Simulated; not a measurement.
PbS:
```cif
data_Pb4S4
_chemical_formula_sum 'Pb4 S4'
_space_group_name_H-M_alt 'Fm-3m'
_space_group_IT_number 225
_space_group_name_Hall '-F 4 2 3'
_cell_length_a 6.00863
_cell_length_b 6.00863
_cell_length_c 6.00863
_cell_angle_alpha 90.000
_cell_angle_beta 90.000
_cell_angle_gamma 90.000
loop_
_atom_site_label
_atom_site_type_symbol
_atom_site_symmetry_multiplicity
_atom_site_Wyckoff_symbol
_atom_site_fract_x
_atom_site_fract_y
_atom_site_fract_z
_atom_site_occupancy
Pb1 Pb 4 a 0.00000 0.00000 0.00000 1
S1 S 4 b 0.50000 0.50000 0.50000 1
```
(The calculation used a cell of 2 atoms; values per cell refer to that cell.)

This is the PBE-relaxed structure.

Q: All from PBE in a plane-wave PAW code, unless another level is named. Predict the Bader charges.

A: Pb +1.00, S -1.00 e.

Symmetry was held in the PBE relaxation; of distortions, only those at the zone centre were tested. Scalar-relativistic: spin–orbit coupling is off unless named, which matters more the heavier the elements.

Potentials: the later of the program's two PAW sets.
